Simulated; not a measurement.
## RbSr$_{3}$: distorted cells

Computed with DFT PBEsol, scalar-relativistic, plane waves, PAW.

Plane waves to 420 eV, a k mesh through Γ of 6×6×6 on the computed 4-atom cell and Gaussian smearing (0.10 eV); no spin polarisation.

Reference cell:

```xyz
4
Lattice="6.2474 0.0000 0.0000 0.0000 6.2474 0.0000 0.0000 0.0000 6.2474" Properties=species:S:1:pos:R:3 pbc="T T T"
Rb    0.0000    0.0000    0.0000
Sr    0.0000    3.1237    3.1237
Sr    3.1237    0.0000    3.1237
Sr    3.1237    3.1237    0.0000
```

Each variant moves atoms of this cell by the vectors given, if any (Å), and then applies a symmetric strain (tensor components, Cartesian axes). The reference cell isn't relaxed at this level. Energies are per atom at zero smearing, counted from the lowest variant. Pressure is positive in compression.

1. strain (xx yy zz yz xz xy, %) -0.09 -0.09 -0.09 4.00 4.00 4.00
2. no strain; moves: Sr2 (0.039, -0.019, -0.144)
3. strain (xx yy zz yz xz xy, %) 1.60 2.56 1.60 -1.00 -0.72 1.00; moves: Rb1 (0.126, 0.000, 0.126); Sr2 (0.069, -0.072, -0.108); Sr3 (-0.087, 0.000, -0.087); Sr4 (-0.108, 0.072, 0.069)

```csv
variant,ΔE (meV/atom),P (GPa),largest force (eV/Å),space group
1,29.4,-0.29,0.00,R-3m
2,0.0,-0.48,0.19,P1
3,35.7,-0.73,0.34,C2
```

Timing: 3 timed runs behind this (PBEsol single point; inputs of 4 atoms) took 5.8 to 31 s of wall time each, on one thread (processor not recorded). The program was a development build.
